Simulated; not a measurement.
**Notes on LiCaPb**

```
Ca Li Pb
1.0
     2.50045    4.33091    0.00000
    -2.50045    4.33091    0.00000
     0.00000    0.00000   11.14128
Ca Li Pb
3 3 3
Direct
  0.00000 0.00000 0.33420
  0.00000 0.00000 0.66580
  0.00000 0.00000 0.00000
  0.66670 0.66660 0.20800
  0.66660 0.66670 0.79200
  0.33330 0.33340 0.50000
  0.33330 0.33340 0.15330
  0.33340 0.33330 0.84670
  0.66670 0.66660 0.50000
```

Single point with r2SCAN, no spin polarisation. Cutoff 500 eV, PAW datasets, 8×8×3 Γ-centred k mesh, fermi-dirac filling (width 0.1 eV).

Task: Is it stable against the elements?

Result: -0.59 eV an atom against the elements' usual phases (free molecules for gases, crystals otherwise, with no correction for O₂ or N₂), so it is bound against them; other compounds may still compete. Relaxing would lower it.

Task: Is there a gap?

Result: It is a metal, with about 2.8 states/eV a cell as the mean within 0.25 eV of the Fermi level, mostly Pb p (82 %).

Task: What do density and ELF say about some of the short contacts?

Result: Li–Pb at 2.89 Å: least valence density 0.09 e/Å³ and ELF 0.04 there. Ca–Li at 3.21 Å: least valence density 0.05 e/Å³ and ELF 0.12 there. Ca–Pb at 3.35 Å: least valence density 0.10 e/Å³ and ELF 0.09 there. Both are smooth PAW fields, read partly inside the augmentation spheres.

Task: Which element gives electrons and which takes them?

Result: Bader charges in e: Li +0.85, Ca +1.32 to +1.36, Pb -2.57 to -1.99. In the mean Ca gives up most and Pb takes most.

Task: Where is the largest force?

Result: The largest is on Li4 (and as large on other atoms): 0.14 eV/Å, components (0.00, 0.00, -0.14). It makes 78° with the line to a nearest neighbour, Pb7 at 2.95 Å.

Task: What does the stress say?

Result: The pressure is -1.2 GPa (compression positive), so with the atoms held at these fractions the cell would first shrink.

Origin: a database entry at a rescaled volume.

The run behind this (9 atoms in its input) took 2.1 min of wall time on one thread (processor not recorded). The program was a development build.
